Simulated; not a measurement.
SnSe:
```xyz
4
Lattice="1.9847 -5.5587 0.0000 1.9847 5.5587 0.0000 0.0000 0.0000 6.2169" Properties=species:S:1:pos:R:3 pbc="T T T"
Sn     1.9847     3.7986     1.5542
Sn     1.9847    -3.7986     4.6627
Se     1.9847    -3.6706     1.5542
Se     1.9847     3.6706     4.6627
```

Relaxed with PBE+D3(BJ). Special points in fractions of this cell's reciprocal vectors: Γ (0.000, 0.000, 0.000); Y (-0.500, 0.500, 0.000); C0 (-0.282, 0.718, 0.000); Σ0 (0.282, 0.282, 0.000); Z (0.000, 0.000, 0.500); A0 (0.282, 0.282, 0.500); E0 (-0.282, 0.718, 0.500); T (-0.500, 0.500, 0.500); S (0.000, 0.500, 0.000); R (0.000, 0.500, 0.500).

Q: List the band energies nearest the valence-band maximum at these points for the unnamed program at the PBE+D3(BJ) level (PAW).

A: In eV from the valence-band maximum; about four levels below and three above (degenerate sets whole), none deeper than 8.9 eV; points with the same levels are listed once.

```json
[
 {"k": "Γ", "below": "-2.34 -2.06 -1.69 -1.34", "above": "1.90 3.02 3.24"},
 {"k": "Y", "below": "-2.46 -1.39 -0.96 -0.21", "above": "0.98 2.21 2.81"},
 {"k": "C0", "below": "-3.19 -3.00 -2.22 -1.13", "above": "1.15 2.38 3.77"},
 {"k": "Z", "below": "-1.86 -1.86 -1.67 -1.67", "above": "1.73 1.73 2.43 2.43"},
 {"k": "A0", "below": "-2.27 -2.27 -0.77 -0.77", "above": "1.04 1.04 1.89 1.89"},
 {"k": "T", "below": "-1.96 -1.96 -0.23 -0.23", "above": "1.01 1.01 1.69 1.69"},
 {"k": "S", "below": "-3.34 -3.20 -2.24 -1.59", "above": "1.67 1.82 3.76"},
 {"k": "R", "below": "-2.68 -2.68 -0.85 -0.85", "above": "1.06 1.06 2.12 2.12"}
]
```

Space group Cmcm. This is a known high-temperature phase of the composition, computed here at zero pressure and temperature. The PBE+D3(BJ) relaxation kept the symmetry of its start. At this level the phase is dynamically unstable (imaginary phonons). Scalar-relativistic: spin–orbit coupling is off unless named, which matters more the heavier the elements.

Potentials: the later of the program's two PAW sets.
